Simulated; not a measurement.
CdSiP2 (chalcopyrite, I-42d) under volume change, HSE06 (plane waves, PAW), shape and atoms relaxed at each volume.

```json
[
 {"V (Å³/atom)": "19.333", "E − E(relaxed) (meV/atom)": "52.9", "P (GPa)": "9.65", "gap on the k-mesh (eV)": "1.74"},
 {"V (Å³/atom)": "19.970", "E − E(relaxed) (meV/atom)": "22.2", "P (GPa)": "5.91", "gap on the k-mesh (eV)": "1.84"},
 {"V (Å³/atom)": "20.608", "E − E(relaxed) (meV/atom)": "5.2", "P (GPa)": "2.71", "gap on the k-mesh (eV)": "1.93"},
 {"V (Å³/atom)": "21.245", "E − E(relaxed) (meV/atom)": "0.0", "P (GPa)": "-0.01", "gap on the k-mesh (eV)": "2.02"},
 {"V (Å³/atom)": "21.882", "E − E(relaxed) (meV/atom)": "[?]", "P (GPa)": "[?]", "gap on the k-mesh (eV)": "[?]"},
 {"V (Å³/atom)": "22.520", "E − E(relaxed) (meV/atom)": "[?]", "P (GPa)": "[?]", "gap on the k-mesh (eV)": "[?]"},
 {"V (Å³/atom)": "23.157", "E − E(relaxed) (meV/atom)": "38.4", "P (GPa)": "-5.95", "gap on the k-mesh (eV)": "2.16"}
]
```

Question: Some entries are withheld; supply them.

Answer: 
- 22.520, E − E(relaxed) (meV/atom): 18.0
- 22.520, P (GPa): -4.28
- 22.520, gap on the k-mesh (eV): 2.15
- 21.882, E − E(relaxed) (meV/atom): 4.7
- 21.882, P (GPa): -2.32
- 21.882, gap on the k-mesh (eV): 2.09

Question: What does a third-order Birch–Murnaghan fit give for V₀, B₀ and B′?

Answer: V₀ = 21.24 Å³/atom, B₀ = 83.3 GPa, B′ = 4.4.

Question: How does the gap respond to pressure, on average over the whole volume range?

Answer: A straight line through all seven volumes gives dE_g/d ln V ≈ 2.4 eV, so dE_g/dP ≈ −(dE_g/d ln V)/B₀ ≈ -29 meV/GPa (for the gap sampled on this mesh). The response is steeper around equilibrium, since the gap levels off at the largest volumes.

The HSE06 relaxation kept the symmetry of its start. Scalar-relativistic: spin–orbit coupling is off unless named, which matters more the heavier the elements.

Potentials: the later of the program's two PAW sets.
